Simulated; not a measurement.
## Ca$_{2}$NF: what symmetry allows forces and stress to be

```xyz
4
Lattice="1.8173 1.0492 5.7967 -1.8173 1.0492 5.7967 0.0000 -2.0985 5.7967" Properties=species:S:1:pos:R:3 pbc="T T T"
Ca    0.0000    0.0000    4.5278
Ca    0.0000    0.0000   12.9636
N     0.0000    0.0000   -0.3885
F     0.0000    0.0000    8.9820
```

Method: DFT PBE, scalar-relativistic, plane waves, PAW.

Settings: cutoff 420 eV, Γ-centred mesh 9×9×9 on the computed 4-atom cell, Gaussian smearing of 0.02 eV; no spin polarisation.

This distorted cell has space group R3m, with 6 operations.

Problem. Without a calculation: in which directions can each atom feel a force?

Solution. A force must be left unchanged by every operation that keeps its atom in place, so it lies in the space that those operations leave fixed. Atoms that the group maps onto each other feel forces of one size.
```csv
atom,site symmetry,operations at the site,equivalent to atom,allowed force (Cartesian)
Ca1,3m,6,1,"along (0.00, 0.00, 1.00)"
Ca2,3m,6,2,"along (0.00, 0.00, 1.00)"
N3,3m,6,3,"along (0.00, 0.00, 1.00)"
F4,3m,6,4,"along (0.00, 0.00, 1.00)"
```

That leaves 4 independent force components of 12, tied by 1 condition that the forces sum to zero, so 3 remain. A relaxation in this cell that keeps the symmetry moves the atoms in these directions alone.

Problem. And the stress tensor?

Solution. It must be invariant under the point group, which leaves 2 independent components: yz, xz, xy vanish; xx = yy.

Problem. Do the computed values obey this?

Solution. Yes. Forces (eV/Å):
```
Ca1  0.000  0.000 -0.422
Ca2  0.000  0.000 -1.537
N3   0.000  0.000  3.696
F4   0.000  0.000 -1.737
```

Stress (GPa, compression positive, xx yy zz yz xz xy): 1.38 1.38 -5.06 0.00 0.00 0.00. The program imposes the same operations on density, forces and stress, so this confirms the analysis and is no independent test of the calculation.

The PBE single point behind this (4 atoms in its input) needed 15 s (wall time) on one thread (processor not recorded). Launch command: `dft run input.yaml --threads 1 --pin off --max-ram 1331MiB --backend cpu --events-out ev --progress --plain --runs-dir out`. The program was a development build.
